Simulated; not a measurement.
# TiSi2 and its competing phases

Computed with DFT PBE, scalar-relativistic, plane waves, PAW. Settings: cutoff 420 eV, Γ-centred meshes spaced at most about 0.3 Å⁻¹, and about 0.25 Å⁻¹ or finer for metals (2π included), Gaussian smearing. No spin polarisation.

The zero of energy is the elements' standard structures at the same level; no fitted shifts are applied.

These are static total energies at zero pressure.

The competitors are the elements and 6 reference phases of this chemical system (from databases or known types: Ti3Si, Ti5Si, Ti5Si3, Ti5Si4, TiSi, TiSi2), relaxed at the same level; other known phases may be missing.

The candidate was reached from: random cell.

```
CELL_PARAMETERS angstrom
2.76450 0.00000 0.00000
0.00000 2.76450 0.00000
0.00000 0.00000 5.99023
ATOMIC_POSITIONS crystal
Ti 0.50000 0.50000 0.50000
Si 0.00000 0.00000 0.80344
Si 0.00000 0.00000 0.19656
```

Problem. Is it stable, and against what?

Solution. Not the lowest form: another structure of the same formula lies lower. Its formation energy is -0.383 eV/atom. The lowest competing phase at this composition is this:

```json
{"phase": "TiSi2", "space group": "Cmcm (No. 63)", "source": "Materials Project", "share of atoms": "1.0000", "ΔE_f (eV/atom)": "-0.566"}
```

The candidate lies 183 meV/atom above this phase. The candidate matches no cell in the subsets of the Crystallography Open Database and the Materials Project at hand. It is metastable at best. Whether it is a true minimum wasn't tested by phonons. The Crystallography Open Database lists this formula in another space group (No. 69, 70). It holds Si–Si pairs (shortest 2.35 Å).
